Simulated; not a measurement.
HgTe:
```
HgTe
1.0
    4.67542     0.00000     0.00000
   -2.33771     4.04903     0.00000
    0.00000     0.00000    10.38681
Hg Te
3 3
Direct
  0.30858   0.30858   0.00000
  0.69142   0.00000   0.33333
  0.00000   0.69142   0.66667
  0.48900   0.48900   0.50000
  0.51100   0.00000   0.83333
  0.00000   0.51100   0.16667
```

Relaxed with the unnamed program at the r²SCAN level (PAW). Indices refer to the conventional cell of P3_121, a = 4.675 Å, b = 4.675 Å, c = 10.387 Å, α = 90.00°, β = 90.00°, γ = 120.00°.

Simulate the powder diffraction pattern (Cu Kα1, λ = 1.54056 Å; lines above 1 %) up to 2θ = 90°.

Simulated powder pattern, Cu Kα1, λ = 1.54056 Å (kinematic, ideal powder, no thermal factors, no anomalous dispersion; the 30 strongest lines at most, above 1 %, up to 2θ = 90°):

```csv
2θ (°),d (Å),I/Imax (%),hkl
23.56,3.773,38,(0 1 -1 1)+(1 0 -1 1)
25.71,3.462,2.7,(0003)
27.92,3.193,100,(1 0 -1 2)+(0 1 -1 2)
34.04,2.631,5.0,(1 0 -1 3)+(0 1 -1 3)
38.48,2.338,26,(1 1 -2 0)
39.48,2.281,11,(1 1 -2 1)
41.27,2.186,35,(0 1 -1 4)+(1 0 -1 4)
42.37,2.132,2.5,(1 1 -2 2)
44.73,2.025,2.6,(2 0 -2 0)
45.61,1.987,11,(2 0 -2 1)+(0 2 -2 1)
46.85,1.937,17,(1 1 -2 3)
48.20,1.886,11,(0 2 -2 2)+(2 0 -2 2)
49.26,1.848,5.4,(1 0 -1 5)+(0 1 -1 5)
52.30,1.748,9.8,(2 0 -2 3)+(0 2 -2 3)
52.84,1.731,7.1,(0006)
57.69,1.597,6.8,(2 0 -2 4)+(0 2 -2 4)
59.48,1.553,3.3,(1 1 -2 5)
61.16,1.514,19,(1 2 -3 1)+(2 1 -3 1)
63.30,1.468,7.6,(2 1 -3 2)+(1 2 -3 2)
64.18,1.450,4.2,(0 2 -2 5)+(2 0 -2 5)
67.13,1.393,2.2,(0 1 -1 7)+(1 0 -1 7)
67.24,1.391,10,(1 1 -2 6)
71.50,1.318,5.4,(1 2 -3 4)+(2 1 -3 4)
75.55,1.258,7.4,(3 0 -3 3)+(0 3 -3 3)
77.08,1.236,5.8,(1 0 -1 8)+(0 1 -1 8)
77.39,1.232,9.5,(2 1 -3 5)+(1 2 -3 5)
80.12,1.197,2.3,(2 0 -2 7)+(0 2 -2 7)
87.25,1.116,5.9,(3 1 -4 1)+(1 3 -4 1)
88.14,1.107,7.0,(2 2 -4 3)
89.14,1.098,4.4,(1 3 -4 2)+(3 1 -4 2)
```

The first step of the workflow began from a Materials Project structure, measured or hypothetical; the Crystallography Open Database copy checked does not list it. It is not the phase usual at ambient conditions (space group No. 216). The r²SCAN relaxation kept the symmetry of its start; its stability against distortions is not shown here. Spin–orbit coupling is left out wherever it is not named.

Potentials: the later of the program's two PAW sets.
